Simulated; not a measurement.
The relaxed structure here is a generated cell of GaN: the first start was made by placing the elements on the sites of a structure type, and the end was not matched to a known phase here, so it may be hypothetical. Known forms of GaN include space group No. 186, 216.

The end point of a relaxation of GaN. Space group P-6m2 (No. 187), AFLOW prototype AB_hP2_187_d_a (B_h, as in WC). All values below come from PBEsol (plane waves to 420 eV, PAW, scalar-relativistic).

Space group P-6m2 (No. 187); a = 2.9401 Å, b = 2.9401 Å, c = 2.6554 Å, α = 90.00°, β = 90.00°, γ = 120.00°

```json
[
 {"atom": "Ga", "site": "1a", "symmetry": "-6m2", "x": "0.0000", "y": "0.0000", "z": "0.0000"},
 {"atom": "N", "site": "1d", "symmetry": "-6m2", "x": "0.3333", "y": "0.6667", "z": "0.5000"}
]
```

| Quantity | Value |
|---|---|
| Volume per atom | 9.94 Å³ |
| Density | 6.99 g/cm³ |
| Band gap | zero (metallic) |
| Density of states at the Fermi level | about 0.28 states/eV/atom (0.05 eV Fermi–Dirac broadening, 18×18×17 k-mesh) |
| Shortest distances | Ga–N 2.16 Å; Ga–Ga 2.66 Å; N–N 2.66 Å |
| k-mesh | 18×18×17 |

No spin polarisation in the result.

The run could not lower the symmetry of its start; a shaken copy of this end point relaxes with PBEsol to F-43m (No. 216), 0.91 eV/atom lower.
